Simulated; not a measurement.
A distorted cell of Ag2S (anti-fluorite):

```
CELL_PARAMETERS angstrom
      0.00000     3.00635     3.00635
      3.00635     0.00000     3.00635
      3.00635     3.00635     0.00000
ATOMIC_POSITIONS crystal
  S  0.00000 0.00000 0.00000
  Ag 0.22672 0.22672 0.27328
  Ag 0.77328 0.77328 0.72672
```

Computed with LDA (plane waves to 420 eV, PAW, scalar-relativistic). k mesh 13×13×13 (Γ-centred), Fermi-Dirac smearing 0.05 eV. Stress and pressure are positive under compression. With partly filled bands, energies and forces of such displacements shift with the k mesh and the smearing. Ag2S was placed on the fluorite prototype; in this space group it isn't among the measured cells at hand, so whether it has been observed is unchecked; the measured ambient cells at hand have space group No. 14. Ag2S was relaxed with its symmetry unable to fall. At this level the bands of Ag2S touch or barely overlap. The PAW data are the program's earlier set.

Question: What forces act on the atoms (eV/Å, Cartesian)?

Answer: 
```json
[
 {"atom": "S1", "Fx": "0.000", "Fy": "0.000", "Fz": "0.000"},
 {"atom": "Ag2", "Fx": "0.000", "Fy": "0.000", "Fz": "0.595"},
 {"atom": "Ag3", "Fx": "0.000", "Fy": "0.000", "Fz": "-0.595"}
]
```

Question: What is the stress tensor (GPa)?

Answer: 
```
    0.6      3.2      0.0
    3.2      0.6      0.0
    0.0      0.0      2.7
```
The pressure, a third of the trace, is 1.3 GPa.

(For displaced atoms, the force is minus the slope of the energy, and its curvature is a force constant, which sets phonon frequencies.)
